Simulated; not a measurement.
An input:

Input:
```yaml
crystal:
  lattice:
    - [12.469598782, 0.0, 0.0]
    - [0.0, 15.3552407647, 0.0]
    - [0.0, 0.0, 3.6748040424]
  atoms:
    - { symbol: Hf, position: [0.6539548751, 0.4776084457, 0.5] }
    - { symbol: Hf, position: [0.3460451249, 0.5223915543, 0.5] }
    - { symbol: Hf, position: [0.1539548751, 0.0223915543, 0.0] }
    - { symbol: Hf, position: [0.8460451249, 0.9776084457, 0.0] }
    - { symbol: Hf, position: [0.5993530813, 0.2430169508, 0.5] }
    - { symbol: Hf, position: [0.4006469187, 0.7569830492, 0.5] }
    - { symbol: Hf, position: [0.0993530813, 0.2569830492, 0.0] }
    - { symbol: Hf, position: [0.9006469187, 0.7430169508, 0.0] }
    - { symbol: Hf, position: [0.0848137424, 0.4254453425, 0.5] }
    - { symbol: Hf, position: [0.9151862576, 0.5745546575, 0.5] }
    - { symbol: Hf, position: [0.5848137424, 0.0745546575, 0.0] }
    - { symbol: Hf, position: [0.4151862576, 0.9254453425, 0.0] }
    - { symbol: Hf, position: [0.9744951821, 0.1047332471, 0.5] }
    - { symbol: Hf, position: [0.0255048179, 0.8952667529, 0.5] }
    - { symbol: Hf, position: [0.4744951821, 0.3952667529, 0.0] }
    - { symbol: Hf, position: [0.5255048179, 0.6047332471, 0.0] }
    - { symbol: Hf, position: [0.3127675753, 0.2937129885, 0.5] }
    - { symbol: Hf, position: [0.6872324247, 0.7062870115, 0.5] }
    - { symbol: Hf, position: [0.8127675753, 0.2062870115, 0.0] }
    - { symbol: Hf, position: [0.1872324247, 0.7937129885, 0.0] }
    - { symbol: Hf, position: [0.3864211393, 0.081634295, 0.5] }
    - { symbol: Hf, position: [0.6135788607, 0.918365705, 0.5] }
    - { symbol: Hf, position: [0.8864211393, 0.418365705, 0.0] }
    - { symbol: Hf, position: [0.1135788607, 0.581634295, 0.0] }
    - { symbol: As, position: [0.9414913011, 0.287528041, 0.5] }
    - { symbol: As, position: [0.0585086989, 0.712471959, 0.5] }
    - { symbol: As, position: [0.4414913011, 0.212471959, 0.0] }
    - { symbol: As, position: [0.5585086989, 0.787528041, 0.0] }
    - { symbol: As, position: [0.7442385549, 0.0875007191, 0.5] }
    - { symbol: As, position: [0.2557614451, 0.9124992809, 0.5] }
    - { symbol: As, position: [0.2442385549, 0.4124992809, 0.0] }
    - { symbol: As, position: [0.7557614451, 0.5875007191, 0.0] }
    - { symbol: As, position: [0.189945019, 0.1504796924, 0.5] }
    - { symbol: As, position: [0.810054981, 0.8495203076, 0.5] }
    - { symbol: As, position: [0.689945019, 0.3495203076, 0.0] }
    - { symbol: As, position: [0.310054981, 0.6504796924, 0.0] }
kpoints:
  mp_grid: { grid: [4, 3, 11] }
hamiltonian:
  xc: r2scan
  pseudopotentials: { kind: paw }
scf:
  occupations: { method: gaussian, width: 0.05 }
relax:
  f_tol: 0.01
  max_steps: 60
  cell: { stress_tol: 0.015 }
output: { eigenvalues: true }
```

Question: How many symmetry operations and irreducible k-points will the run report?

Answer: 8 operations, 36 of 132 k-points.

Question: With a cutoff of 500 eV, how many plane waves at Γ?

Answer: 17875.

It took very roughly 110 core-minutes on shared server cores.

Space group Pnnm. The first step of the workflow began from a Materials Project structure, measured or hypothetical; the Crystallography Open Database copy checked does not list it. Its standing as an ambient phase is unchecked. Symmetry was held in the r²SCAN relaxation; whether a distortion lowers the energy is not shown. The run is not spin-polarised. Scalar-relativistic: spin–orbit coupling is off unless named, which matters more the heavier the elements.

Potentials: the later of the program's two PAW sets.

The program is a plane-wave DFT code.
